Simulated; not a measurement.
# Notes on InF3

```xyz
8
Lattice="4.9337 0.0000 0.0000 0.0000 4.9337 0.0000 0.0000 0.0000 4.9337" Properties=species:S:1:pos:R:3 pbc="T T T"
F     1.2334    0.0000    2.4669
F     2.4669    3.7003    0.0000
F     3.7003    0.0000    2.4669
F     2.4669    1.2334    0.0000
F     0.0000    2.4669    3.7003
F     0.0000    2.4669    1.2334
In    0.0000    0.0000    0.0000
In    2.4669    2.4669    2.4669
```

Single point with r2SCAN, no spin polarisation. Cutoff 500 eV, PAW datasets, 7×7×7 Γ-centred k mesh, fermi-dirac filling (width 0.1216 eV).

**Question.** Give the Bader charges.

**Answer.** Bader charges in e: In +2.05, F -0.68. In the mean In gives up most and F takes most.

**Question.** Is the cell too large or too small?

**Answer.** The pressure is -25.1 GPa (compression positive), so with the atoms held at these fractions the cell would first shrink.

**Question.** What happens at the Fermi level?

**Answer.** It is a metal on this mesh, though the bands barely overlap, with about 0.28 states/eV a cell as the mean within 0.25 eV of the Fermi level, mostly F p (65 %) and In s (28 %).

**Question.** What is the formation energy?

**Answer.** -1.67 eV an atom against the elements' usual phases (free molecules for gases, crystals otherwise, with no correction for O₂ or N₂), so it is bound against them; other compounds may still compete. Relaxing would lower it.

**Question.** What do density and ELF say about some of the short contacts?

**Answer.** F–F at 2.47 Å: least valence density 0.13 e/Å³ and ELF 0.03 there. F–In at 2.76 Å: least valence density 0.12 e/Å³ and ELF 0.06 there. These are pseudo-fields; inside the PAW spheres they differ from the all-electron ones.

Origin: a known structure type with other elements, at an estimated volume, so it need not be a known compound. Caveats: atoms or cell far from equilibrium.

Cost: the run behind this (8 atoms in its input) took 57 s (wall time) on one thread (processor not recorded). The program was a development build.
